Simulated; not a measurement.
Input:

Input:
```yaml
crystal:
  lattice:
    - [3.8324227863, 0.0, 0.0]
    - [0.0, 3.8324227863, 0.0]
    - [0.0, 0.0, 10.9973986993]
  atoms:
    - { symbol: Rb, position: [0.5, 0.5, 0.5] }
    - { symbol: La, position: [0.5, 0.5, 0.0] }
    - { symbol: Ta, position: [0.0, 0.0, 0.204671426] }
    - { symbol: Ta, position: [0.0, 0.0, 0.795328574] }
    - { symbol: O, position: [0.0, 0.0, 0.0] }
    - { symbol: O, position: [0.0, 0.5, 0.1647903897] }
    - { symbol: O, position: [0.0, 0.5, 0.8352096103] }
    - { symbol: O, position: [0.5, 0.0, 0.1647903897] }
    - { symbol: O, position: [0.5, 0.0, 0.8352096103] }
    - { symbol: O, position: [0.0, 0.0, 0.3666257626] }
    - { symbol: O, position: [0.0, 0.0, 0.6333742374] }
kpoints:
  mp_grid: { grid: [7, 7, 3] }
  band_path:
    path:
      - [[0.0, 0.0, 0.0], [0.0, 0.5, 0.0], [0.5, 0.5, 0.0], [0.0, 0.0, 0.0], [0.0, 0.0, 0.5], [0.0, 0.5, 0.5], [0.5, 0.5, 0.5], [0.0, 0.0, 0.5]]  # Γ-X-M-Γ-Z-R-A-Z
      - [[0.0, 0.5, 0.0], [0.0, 0.5, 0.5]]  # X-R
      - [[0.5, 0.5, 0.0], [0.5, 0.5, 0.5]]  # M-A
      - [VBM, CBM]
    npoints: 12
basis: { xc_grid: 2 }
hamiltonian:
  xc: lda
  pseudopotentials: { kind: paw }
scf:
  n_extra_bands: 22
  convergence: { dr2_threshold: 0.0000000001 }
  occupations: { method: fixed }
checkpoint: { write: static.run }
output:
  forces: true
  stress: true
  eigenvalues: true
  cutoff_correction: 700 eV
  dos:
    e_range: [-15.0, 12.0]
    de: 0.05
    nscf_kmesh: { grid: [11, 11, 4] }
    projected: { site_lists: { cell: [La, O, Rb, Ta] } }
```

Output (shortened):

```
La: projections on atomic orbitals take those of the free atom [Kr 4d10] 4f0 5s2 5p6 5d1 6s2, of charge +0.00 (hamiltonian.pseudopotentials.projection_atoms) …
Pseudopotential: Rb, paw, valence charge 9
Pseudopotential: La, paw, valence charge 11
Pseudopotential: Ta, paw, valence charge 13
Pseudopotential: O, paw, valence charge 6
Functional definition: SPW92
Crystal: 11 atoms, lattice volume = 161.524 Å³
Basis set: ecut = 420 eV, 3165 PW (Γ), exchange–correlation on 54×54×150 points (8 copies of the dense FFT grid, shifted against one another)
Bands: 66, of which v1, the nominal top of the filled ones, is band 44 counted from 1 (43 counted from 0)
Symmetry: 16 space group operations
Space group: P4/mmm (ITA 123), of the structure as read, at distance tolerance 5.4e-5 Å
k-points: 20 of 147
SCF iter   1: F=—  HF=-32514.430213 eV  |F-HF|=—  |Δ(HF+E_count)|=         —  Δρ=1.81e-2  dr2=5.33e-1  ethr=1.77e-3  ⟨swp⟩=4.7  Hψ=4580  notcnv=0  defer=334
preconditioner: auto → Resta (q_TF=auto, 2.466 Å⁻¹)
SCF iter   2: F=—  HF=-32514.332957 eV  |F-HF|=—  |Δ(HF+E_count)|=   9.73e-2  Δρ=7.74e-3  dr2=7.72e-2  ethr=6.05e-4  ⟨swp⟩=2.0  Hψ=2167  notcnv=0  defer=355
SCF iter   3: F=—  HF=-32514.318556 eV  |F-HF|=—  |Δ(HF+E_count)|=   1.44e-2  Δρ=2.41e-3  dr2=5.34e-3  ethr=8.78e-5  ⟨swp⟩=2.0  Hψ=1666  notcnv=0  defer=396
SCF iter   4: F=—  HF=-32514.317683 eV  |F-HF|=—  |Δ(HF+E_count)|=   8.73e-4  Δρ=1.18e-3  dr2=2.02e-3  ethr=6.07e-6  ⟨swp⟩=2.0  Hψ=1663  notcnv=0  defer=400
SCF iter   5: F=—  HF=-32514.317333 eV  |F-HF|=—  |Δ(HF+E_count)|=   3.49e-4  Δρ=1.96e-4  dr2=5.95e-5  ethr=2.30e-6  ⟨swp⟩=2.0  Hψ=1505  notcnv=0  defer=288
SCF iter   6: F=—  HF=-32514.317357 eV  |F-HF|=—  |Δ(HF+E_count)|=   2.38e-5  Δρ=1.44e-4  dr2=3.11e-5  ethr=6.76e-8  ⟨swp⟩=2.0  Hψ=1770  notcnv=0  defer=281
SCF iter   7: F=—  HF=-32514.317355 eV  |F-HF|=—  |Δ(HF+E_count)|=   1.94e-6  Δρ=3.20e-5  dr2=2.28e-6  ethr=3.53e-8  ⟨swp⟩=2.0  Hψ=1639  notcnv=0  defer=281
SCF iter   8: F=—  HF=-32514.317348 eV  |F-HF|=—  |Δ(HF+E_count)|=   7.63e-6  Δρ=9.19e-6  dr2=1.53e-7  ethr=2.59e-9  ⟨swp⟩=2.0  Hψ=1702  notcnv=0  defer=281
SCF iter  11: F=-32514.317348 eV  HF=-32514.317348 eV  |F-HF|=3.27e-11  |Δ(HF+E_count)|=  1.46e-10  Δρ=1.81e-7  dr2=6.80e-11  ethr=1.00e-12  ⟨swp⟩=12.6  Hψ=7626  notcnv=0
SCF 1 converged in 11 iterations: F = -32514.317348 eV  dr2 = 6.80e-11
NSCF: frozen V_eff on 40 k-points
NSCF: frozen V_eff on 40 k-points
NSCF: frozen V_eff on 40 k-points
NSCF: frozen V_eff on 40 k-points
NSCF: frozen V_eff on 15 k-points
NSCF: frozen V_eff on 16 k-points
NSCF: frozen V_eff on 9 k-points
NSCF: frozen V_eff on 16 k-points
NSCF: frozen V_eff on 9 k-points
NSCF: frozen V_eff on 16 k-points
NSCF: frozen V_eff on 11 k-points
NSCF: frozen V_eff on 4 k-points
NSCF: frozen V_eff on 124 k-points
NSCF: frozen V_eff on 63 k-points
SCF converged after 11 iterations
Free energy (F): -32514.317348 eV
Harris-Foulkes:  -32514.317348 eV  (|F-HF|=3.27e-11)
Internal energy: -32514.317348 eV  (E = F + TS)
E sigma→0 (E₀):  -32514.317348 eV
Estimated correction to a cutoff of 700 eV: -0.063461 eV
Fermi energy:    7.933822 eV
--- Per-component energies (eV) ---
  E_band       = -554.780363
  E_kinetic    = 2338.666187
  E_local      = -7462.829413  (includes V_loc(G=0)·N_el)
  E_nonlocal   = 669.568970
  E_hartree    = 2924.951854
  E_xc         = -1209.488715
  E_vxc        = -1345.597988  (∫ρ·V_xc dr)
  E_paw        = -25098.370414  (= ΣΔE_a)
  E_vpaw       = -604.509567  (= ΣTr[D̂ρ^β])
  E_aug_tail   = 0.017690  (compensation charges beyond the density's cutoff)
  E_ewald      = -4678.623738
  E_core_change = 1.790232  (= ΣΔE_core)
  E_smearing   =  0.000000  (= −TS)
  E_closure    =  0.000000  (closes the sum)
  Σ components = -32514.317348   (vs F -32514.317348, Δ=0.00e0)
  [band-id]    e_kinetic+e_local+e_nonlocal+2·e_hartree+e_vxc+e_vpaw+e_augmentation_tail = -554.780412   (vs E_band -554.780363, Δ=-4.96e-5)
--- Forces (eV/Å), atoms counted from 1 ---
  atom   1  Rb     0.00000000     0.00000000     0.00000000
  atom   2  La     0.00000000     0.00000000     0.00000000
  atom   3  Ta     0.00000000     0.00000000     0.00183056
  atom   4  Ta     0.00000000     0.00000000    -0.00183056
  atom   5  O      0.00000000     0.00000000     0.00000000
  atom   6  O      0.00000000     0.00000000    -0.00115434
  atom   7  O      0.00000000     0.00000000     0.00115434
  atom   8  O      0.00000000     0.00000000    -0.00115434
  atom   9  O      0.00000000     0.00000000     0.00115434
  atom  10  O      0.00000000     0.00000000    -0.00064286
  atom  11  O      0.00000000     0.00000000     0.00064286
  max |Σ_I F_I| component: 8.33e-17 eV/Å
--- Stress (GPa, compression-positive) ---
       -0.001116       0.000000       0.000000
        0.000000      -0.001116       0.000000
        0.000000       0.000000      -0.012898
  P = ⅓ Tr σ = -0.0050 GPa (-0.050 kbar)
--- Band table (eV; the first three rows and the last of 20) ---
  k-point 0: bands = ["-59.0211", "-59.0211", "-25.7363", "-25.7363", "-25.7358", "-25.7358", "-25.7356", "-25.7224", "-22.4301", "-16.3062", "-10.4583", "-10.0004", "-9.3370", "-9.2987", "-7.7323", "-7.2641", "-6.9885", "-5.9138", "-5.9138", "-5.4760", …
  k-point 1: bands = ["-59.0211", "-59.0211", "-25.7363", "-25.7363", "-25.7358", "-25.7358", "-25.7355", "-25.7225", "-22.4301", "-16.3062", "-10.4581", "-10.0005", "-9.3370", "-9.2987", "-7.7111", "-7.3268", "-6.9459", "-5.9138", "-5.9138", "-5.4759", …
  k-point 2: bands = ["-59.0209", "-59.0209", "-25.7658", "-25.7636", "-25.7351", "-25.7347", "-25.7311", "-25.7197", "-22.4157", "-16.2968", "-10.3176", "-9.9608", "-9.2712", "-9.2306", "-7.8168", "-7.2554", "-7.0933", "-5.8890", "-5.6538", "-5.5186", …
  k-point 19: bands = ["-59.0191", "-59.0191", "-25.8630", "-25.8624", "-25.8619", "-25.8615", "-25.7155", "-25.7068", "-22.2976", "-16.2163", "-9.1390", "-9.0531", "-8.6619", "-8.5642", "-7.8488", "-7.3008", "-6.9301", "-6.2388", "-5.7650", "-5.6735", …
```

Cost: about 100 core-seconds (a rough figure) on shared cores.

The workflow started from a Materials Project entry (that database holds measured and hypothetical structures alike); the Crystallography Open Database copy checked does not list it. Whether it is the stable phase at ambient conditions was not checked. The LDA relaxation kept the symmetry of its start. At this level the phase is dynamically unstable (imaginary phonons). The run is not spin-polarised. Scalar-relativistic: spin–orbit coupling is off unless named, which matters more the heavier the elements.

Potentials: the later of the program's two PAW sets.

The program is a plane-wave DFT code.
